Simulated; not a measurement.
The relaxed structure here is a generated cell of GeMo: the first start was made by placing the elements on the sites of a structure type, and the end was not matched to a known phase here, so it may be hypothetical.

The end point of a relaxation of GeMo. All values below come from r2SCAN (plane waves to 500 eV, PAW, scalar-relativistic).

```xyz
8
Lattice="3.0145 0.0000 0.0000 -1.5073 2.6107 0.0000 0.0000 0.0000 15.7801" Properties=species:S:1:pos:R:3 pbc="T T T"
Mo     0.0000     1.7404     1.9992
Mo     1.5073     0.8702     9.8892
Mo     1.5073     0.8702    13.7810
Mo     0.0000     1.7404     5.8909
Ge     0.0000     0.0000     0.0000
Ge     0.0000     0.0000     7.8901
Ge     0.0000     1.7404    11.8351
Ge     1.5073     0.8702     3.9450
```

**Question.** Find the space group and the Wyckoff positions (tolerance 0.01 Å).

**Answer.** Space group P6₃/mmc (No. 194); a = b = 3.015 Å, c = 15.780 Å, α = β = 90.00°, γ = 120.00°

```
atom  site  symmetry       x       y       z
----  ----  --------  ------  ------  ------
Mo      4f       3m.  0.3333  0.6667  0.1267
Ge      2a      -3m.  0.0000  0.0000  0.0000
Ge      2d      -6m2  0.6667  0.3333  0.2500
```

**Question.** Give the shortest distances between elements (the closest pairs, up to four, under 3.6 Å).

**Answer.** Ge–Mo 2.61 Å; Mo–Mo 3.01 Å; Ge–Ge 3.01 Å.

| Property | Value |
|---|---|
| Volume per atom | 15.52 Å³ |
| Band gap | zero (metallic) |
| Density of states at the Fermi level | about 0.65 states/eV/atom (0.05 eV Fermi–Dirac broadening, 18×18×3 k-mesh) |

No spin polarisation in the result.

The run could not lose the symmetry of its start; a randomly shaken copy of 8 atoms returns to this structure.
